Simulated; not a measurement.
MgH₂ (rutile, space group No. 136) at seven volumes, HSE06 in a plane-wave PAW code, shape and atoms relaxed at each. One row is withheld.

```json
[
 {"V (Å³/atom)": "9.153", "P (GPa)": "5.72"},
 {"V (Å³/atom)": "9.455", "P (GPa)": "3.56"},
 {"V (Å³/atom)": "9.757", "P (GPa)": "?"},
 {"V (Å³/atom)": "10.059", "P (GPa)": "0.00"},
 {"V (Å³/atom)": "10.360", "P (GPa)": "-1.42"},
 {"V (Å³/atom)": "10.662", "P (GPa)": "-2.67"},
 {"V (Å³/atom)": "10.964", "P (GPa)": "-3.75"}
]
```

Problem. Fit the shown pressures and predict the withheld one.

Solution. P = (3/2)B₀(x^(7/2) − x^(5/2))[1 + (3/4)(B′ − 4)(x − 1)] with x = (V₀/V)^(2/3). Least squares on the six rows gives V₀ = 10.061 Å³/atom, B₀ = 51.1 GPa, B′ = 3.63. At V = 9.757, x = 1.0207 and P = 1.66 GPa. The run itself gave 1.67 GPa.

Space group P4_2/mnm (rutile). Symmetry was held in the HSE06 relaxation.

Potentials: the later of the program's two PAW sets.
